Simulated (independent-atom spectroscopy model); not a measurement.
# La₂Co₂Se₂O₃: ion backscattering

Material: La₂Co₂Se₂O₃, density 6.59 g/cm³ (from a cell in the Crystallography Open Database). Calculated for a thin film: kinematic factor at the mean atomic weight, Rutherford cross section in the laboratory frame with L'Ecuyer screening, area = atoms × cross section. Energy loss, isotope splitting and nuclear resonances are left out, resolution is ideal, and atoms about as light as the ion give no peak.

Input settings:

```yaml
task: "rbs"
elements: ["La", "Co", "Se", "O"]
counts: [2, 2, 2, 3]
density: 6.59   # g/cm^3
ion: "He"
ion_energy: 2.3   # MeV
scattering_angle: 160   # deg
```

Conditions: 2.3 MeV ⁴He ions, scattering angle 160°.

| energy (keV) | assignment | relative intensity | kinematic factor | cross section (b/sr) |
| --- | --- | --- | --- | --- |
| 853 | O | 2.6 | 0.3708 | 0.0590 |
| 1767 | Co | 22.4 | 0.7681 | 0.750 |
| 1889 | Se | 35.6 | 0.8214 | 1.19 |
| 2057 | La | 100.0 | 0.8942 | 3.35 |
